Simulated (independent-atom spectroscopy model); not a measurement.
**Ion backscattering of ErTlSe₂**

Material: ErTlSe₂, density 7.699 g/cm³ (from a DFT-relaxed cell). Simulated ion backscattering from a thin film (Rutherford cross sections with L'Ecuyer screening, mean atomic weights, no energy loss or resonances); ideal resolution, and atoms about as light as the ion give no peak.

Conditions: 2 MeV ⁷Li ions, scattering angle 165°.

| energy (keV) | assignment | relative intensity | kinematic factor | cross section (b/sr) |
| --- | --- | --- | --- | --- |
| 1409 | Se | 35.4 | 0.7045 | 3.41 |
| 1696 | Er | 70.8 | 0.8479 | 13.6 |
| 1747 | Tl | 100.0 | 0.8737 | 19.2 |
